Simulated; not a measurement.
**Fields on a plane of TiO2 (anatase)**

```yaml
crystal:
  lattice:
    - [-1.86965, 1.86965, 4.72756]
    - [1.86965, -1.86965, 4.72756]
    - [1.86965, 1.86965, -4.72756]
  atoms:
    - { symbol: Ti, position: [0.75000, 0.25000, 0.50000] }
    - { symbol: Ti, position: [0.00000, 0.00000, 0.00000] }
    - { symbol: O, position: [0.95798, 0.45798, 0.50000] }
    - { symbol: O, position: [0.79202, 0.79202, 0.00000] }
    - { symbol: O, position: [0.54202, 0.04202, 0.50000] }
    - { symbol: O, position: [0.20798, 0.20798, 0.00000] }
```

The slice is a (1 0 -1) plane (indices of the conventional cell) through the point (0.958, 0.458, 0.500) (fractional), spanned by u = [101] and v = [121] in vectors of this cell: u (3.74 Å) and v (10.17 Å, at 90° to u). It covers one period; positions are fractions (u, v).

Atoms on it: O at (0.00, 0.00); O at (0.50, 0.50). Other atoms lie within 1 Å of the plane.

All values below come from LDA (plane waves to 420 eV, PAW, scalar-relativistic). k mesh 12×12×12. These are valence fields of a PAW run, semicore shells included where kept as valence: close to a nucleus they are smooth pseudo fields. The relaxation of TiO2 began in C2/c and ended in this group. TiO2 is run without spin polarisation. TiO2 was relaxed with its symmetry unable to fall.

```
|xxxx==%%@@@@@@%%==xx|
|xx  ==##%%@@%%##++  |
|    ..++%%%%%%**..  |
|      ==##%%##==    |
|xx    --******--    |
|      ==******==    |
|    ::**##**##**::  |
|::--++##%%%%%%##++--|
|**##################|
|%%%%%%##########%%%%|
|@@@@%%%%##**##%%%%@@|
|@@@@@@##==xx==##@@@@|
|@@@@@@++xxxxxx++@@@@|
|@@@@%%xxxxxxxxxx%%@@|
|@@@@%%==xxxxxx==%%@@|
|@@%%##++  xx  ==##%%|
|%%%%**..      ..++%%|
|%%##==          ==##|
|****--    xx    --**|
|****==          ==**|
|**##**::      ::**##|
|%%%%##++--::--++##%%|
|##########**########|
|######%%%%%%%%%%####|
|**##%%%%@@@@@@%%%%##|
|xx==##@@@@@@@@@@##==|
|xxxx++@@@@@@@@@@++xx|
|xxxxxx%%@@@@@@%%xxxx|
```
Scale: ten equal steps from 2.00 (start of ' ') to 10.39 (end of '@'), in the order ' .:-=+*#%@'. Values: electrostatic potential energy of an electron, from the cell's mean, in eV. The map has 10 points along u (two characters each, u = 0 at the left) and 28 along v (v = 0 in the bottom row). Points within 0.8 Å of a nucleus are blanked (x), as the pseudised field means little there. Values under 2 eV are set to 2. The zero, the cell's mean, hangs on the PAW cores.

```
|x994000499|
|9861000168|
|1100010001|
|3100353001|
|5301686103|
|3202787202|
|1002686200|
|0001454100|
|0000010000|
|0000000000|
|0001454100|
|0016999610|
|00399x9930|
|0059xxx950|
|00499x9940|
|0016898610|
|1000111000|
|5300131003|
|8610353016|
|8720232027|
|8620010026|
|5410000014|
|1000000000|
|0000000000|
|5410000014|
|9961000169|
|x993000399|
|xx9500059x|
```
Scale: ten equal steps from 0.01 (start of '0') to 0.82 (end of '9'), in the order '0123456789'. Values: electron localisation function (ELF). The map has 10 points along u (one character each, u = 0 at the left) and 28 along v (v = 0 in the bottom row). Points within 0.4 Å of a nucleus are blanked (x), as the pseudised field means little there.
